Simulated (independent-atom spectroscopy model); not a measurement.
**X-ray reflectivity of CaF₂ / SiC / GaAs**

Model calculation of the specular X-ray reflectivity by Parratt recursion with Névot-Croce roughness and Henke factors; no beam divergence or background; θ is the grazing angle of incidence, not 2θ. Photon energy 10000 eV; layers from the top.

| layer | density (g/cm³) | thickness (nm) | roughness of its top (nm) |
| --- | --- | --- | --- |
| CaF₂ | 3.11 | 14.5 | 0.38 |
| SiC | 2.98 | 45.9 | 0.77 |
| GaAs | 5.32 | substrate | 0.2 |

(θ (°), log₁₀ R): (0.060, -0.01), (0.070, -0.01), (0.080, -0.01), (0.090, -0.01), (0.100, -0.01), (0.110, -0.01), (0.120, -0.02), (0.130, -0.02), (0.140, -0.02), (0.150, -0.02), (0.160, -0.03), (0.170, -0.03), (0.180, -0.04), (0.190, -0.05), (0.200, -0.09), (0.210, -0.59), (0.220, -0.23), (0.230, -0.36), (0.240, -0.21), (0.250, -1.81), (0.260, -0.93), (0.270, -0.85), (0.280, -1.31), (0.290, -2.60), (0.300, -1.48), (0.310, -1.30), (0.320, -1.56), (0.330, -2.40), (0.340, -2.18), (0.350, -1.71), (0.360, -1.69), (0.370, -2.03), (0.380, -2.79), (0.390, -2.34), (0.400, -1.97), (0.410, -1.96), (0.420, -2.26), (0.430, -2.91), (0.440, -2.67), (0.450, -2.26), (0.460, -2.19), (0.470, -2.40), (0.480, -2.95), (0.490, -3.11), (0.500, -2.60), (0.510, -2.43), (0.520, -2.54), (0.530, -2.94), (0.540, -3.50), (0.550, -2.99)

The reflectivity stays below one half from 0.25° on. Away from its ends the grid shows 9 minima deeper than 0.02 in log₁₀ R, and log₁₀ R is -3.0 at 0.55°.
